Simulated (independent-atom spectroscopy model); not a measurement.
Peak areas are calculated for a homogeneous solid (computed cross sections, dipole angular factors, TPP-2M paths, tabulated binding energies of the elements, no chemical shifts). The TPP-2M gap parameter is set to 0, which shortens the paths if the solid is an insulator. Listed are full shells bound by more than 14 eV, with kinetic energy above 150 eV and area above 1 % of the strongest (a doublet is listed only if both partners pass the cuts on binding and kinetic energy, and then whole if its stronger partner passes 1 %); Auger lines and the 2s levels of N, O and F are left out, and shallow levels are bands in real solids. Conditions: photon energy 1486.7 eV, 54.7° between source and analyser; density 6.76 g/cm³.

Problem. Every element of the compound shows at least one peak. Which elements are present, and in what ratio?

```tsv
binding energy (eV)	relative intensity
30.8	16.7
32.6	8.7
41.7	39.2
56.4	8.6
99.2	11.3
99.8	5.8
141.2	55.2
146.2	28.6
149.7	19.6
202.3	95.1
204.7	26.5
205.0	65.4
360.6	100.0
376.1	50.6
466.6	37.7
```

In this model the signal per atom, relative to the largest, is 1.00 for the peak at 360.6, 0.552 for the peak at 141.2, 0.196 for the peak at 149.7.

Solution. NbSiAs. Assignments: 30.8 Nb 4p3/2, 32.6 Nb 4p1/2, 41.7 As 3d, 56.4 Nb 4s, 99.2 Si 2p3/2, 99.8 Si 2p1/2, 141.2 As 3p3/2, 146.2 As 3p1/2, 149.7 Si 2s, 202.3 Nb 3d5/2, 204.7 As 3s, 205.0 Nb 3d3/2, 360.6 Nb 3p3/2, 376.1 Nb 3p1/2, 466.6 Nb 3s. Intensity over signal per atom gives Nb 100.0/1.00 ≈ 100, As 55.2/0.552 ≈ 100, Si 19.6/0.196 ≈ 100, in the ratio 1 : 1 : 1.
